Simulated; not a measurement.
## How far is this MgSiSb2 from the hull?

Method: DFT PBE, scalar-relativistic, plane waves, PAW. All cells share a 420 eV cutoff and Γ-centred k meshes spaced at most about 0.3 Å⁻¹ (about 0.25 or finer for metals, 2π included). No spin polarisation.

Formation energies are uncorrected and refer to the elements' standard structures at the same level.

Temperature and zero-point effects are left out. Spin–orbit coupling, which can matter for Sb, is left out.

The competitors are the elements and 15 reference phases of this chemical system (from databases or known types, among them Mg2Sb, Mg2Sb3, Mg2Si, Mg2Si3, Mg3Sb, Mg3Sb2, Mg3Si, Mg3Si2), relaxed at the same level; other known phases may be missing.

The candidate was reached from: ordered mixture on the cation sites of nickel arsenide.

```cif
data_structure
_symmetry_space_group_name_H-M 'P 1'
_symmetry_Int_Tables_number 1
_cell_length_a 6.9585
_cell_length_b 3.6534
_cell_length_c 7.6221
_cell_angle_alpha 90.000
_cell_angle_beta 90.000
_cell_angle_gamma 90.000
_cell_volume 193.77
loop_
_atom_site_label
_atom_site_type_symbol
_atom_site_fract_x
_atom_site_fract_y
_atom_site_fract_z
_atom_site_occupancy
Mg1 Mg 0.00000 0.00000 0.00000 1
Mg2 Mg 0.50000 0.00000 0.00000 1
Si1 Si 0.00000 0.50000 0.50000 1
Si2 Si 0.50000 0.50000 0.50000 1
Sb1 Sb 0.75000 0.00000 0.34006 1
Sb2 Sb 0.75000 0.50000 0.79069 1
Sb3 Sb 0.25000 0.50000 0.20931 1
Sb4 Sb 0.25000 0.00000 0.65994 1
```

Task: Where does it stand against these competitors?

Result: Not stable. Its formation energy is 0.048 eV/atom. The lowest competing mixture at this composition is this:

```json
{"phase": "Si", "space group": "-", "source": "element", "share of atoms": "0.2500", "ΔE_f (eV/atom)": "-0.0007"}
{"phase": "Sb", "space group": "-", "source": "element", "share of atoms": "0.3333", "ΔE_f (eV/atom)": "-0.0015"}
{"phase": "Mg3Sb2", "space group": "Ia-3 (No. 206)", "source": "Materials Project", "share of atoms": "0.4167", "ΔE_f (eV/atom)": "-0.386"}
```

The lowest database cells of Si (-0.0007) and Sb (-0.0015) lie slightly below the reference, hence the non-zero entries.

The mixture lies at -0.162 eV/atom, and the candidate lies 0.21 eV/atom above it. The candidate matches no cell in the subsets of the Crystallography Open Database and the Materials Project at hand. The margin is far too high for a likely synthesis.
